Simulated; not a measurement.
## Ge started on a Sn site and an I vacancy, 9.24 Å apart on the ideal sites in cubic perovskite CsSnI3, 39 atoms, charge +1

All numbers come from an electronic-structure code (PAW, plane waves, no spin–orbit coupling) at the single k point (¼, ¼, ¼) without its symmetry partners. The atoms were relaxed with PBEsol in a fixed cell; other functionals are single points on those atoms unless said otherwise. The valence top and gap of the host come from its small cell on a dense mesh, with the band extrema sought between the mesh points, lined up by the mean potential, PBEsol gap 0.15 eV, HSE06 gap 0.52 eV. The charge correction uses an assumed dielectric constant of 30.

Relaxed structure:

```cif
data_structure
_symmetry_space_group_name_H-M 'P 1'
_symmetry_Int_Tables_number 1
_cell_length_a 12.3145
_cell_length_b 12.3145
_cell_length_c 12.3145
_cell_angle_alpha 90.000
_cell_angle_beta 90.000
_cell_angle_gamma 90.000
_cell_volume 1867.44
loop_
_atom_site_label
_atom_site_type_symbol
_atom_site_fract_x
_atom_site_fract_y
_atom_site_fract_z
_atom_site_occupancy
Cs1 Cs 0.03193 0.03209 0.00611 1
Cs2 Cs 0.01164 0.01112 0.49811 1
Cs3 Cs 0.01553 0.47687 0.00258 1
Cs4 Cs 0.01389 0.49351 0.49730 1
Cs5 Cs 0.47124 0.01507 0.00300 1
Cs6 Cs 0.48879 0.02071 0.49738 1
Cs7 Cs 0.48789 0.49224 0.99961 1
Cs8 Cs 0.47111 0.47353 0.49692 1
Ge1 Ge 0.25644 0.25862 0.25372 1
Sn1 Sn 0.25144 0.25367 0.75131 1
Sn2 Sn 0.25461 0.75715 0.25074 1
Sn3 Sn 0.25384 0.75344 0.75048 1
Sn4 Sn 0.75516 0.25529 0.25047 1
Sn5 Sn 0.75132 0.25482 0.75162 1
Sn6 Sn 0.75090 0.75145 0.27033 1
Sn7 Sn 0.75104 0.75206 0.73037 1
I1 I 0.25456 0.25632 0.00491 1
I2 I 0.24477 0.24838 0.49228 1
I3 I 0.21675 0.75166 0.00072 1
I4 I 0.28669 0.75339 0.49960 1
I5 I 0.74819 0.20682 0.00073 1
I6 I 0.75112 0.29078 0.49945 1
I7 I 0.71239 0.68562 0.50034 1
I8 I 0.00349 0.25085 0.24757 1
I9 I 0.00120 0.25009 0.75261 1
I10 I 0.99920 0.74934 0.28199 1
I11 I 0.99939 0.74928 0.71232 1
I12 I 0.49023 0.25054 0.25144 1
I13 I 0.50040 0.25160 0.74744 1
I14 I 0.50300 0.75388 0.21398 1
I15 I 0.50275 0.75570 0.78887 1
I16 I 0.24986 0.00574 0.24903 1
I17 I 0.24924 0.00333 0.75157 1
I18 I 0.24888 0.49254 0.25100 1
I19 I 0.25136 0.50245 0.74832 1
I20 I 0.74778 0.99796 0.29252 1
I21 I 0.74806 0.99715 0.70046 1
I22 I 0.75244 0.50178 0.20708 1
I23 I 0.75347 0.50062 0.79509 1
```

Chemical potentials μ are those of reference phases of the elements at zero temperature by the same functional (the usual solids, diamond for C, grey Sn, and the molecules H2, N2, O2, F2, Cl2, Br2 and S8).

| functional | E(defect) − E(host) − Σ nμ + q·E_VBM (eV) | monopole (eV) | alignment (eV) | formation energy at E_F = VBM (eV) | moment (μB) | wall time, shared host |
| --- | --- | --- | --- | --- | --- | --- |
| PBEsol | 2.62 | 0.06 | -0.28 | 2.40 | 0 (no spin) | 32 s on NVIDIA GB300 (relaxation) |
| HSE06 | 2.70 | 0.06 | -0.28 | 2.48 | 0 (no spin) | 42 s on NVIDIA GB300 |

Problem. How does the monopole term follow by hand for this cubic cell?

Solution. q²·α·e²/(4πε₀)/(2εL) with the Madelung constant α = 2.837 and e²/4πε₀ = 14.40 eV·Å: 1 × 2.837 × 14.40 / (2 × 30 × 12.314) = 0.06 eV.

All elements are taken at their own reference at once; growth conditions shift these energies, within the limits that competing phases set.

The ideal cubic host may itself distort, and that gain is in these energies.

One k point and a cell of this size can leave errors of several tenths of an eV in such numbers.
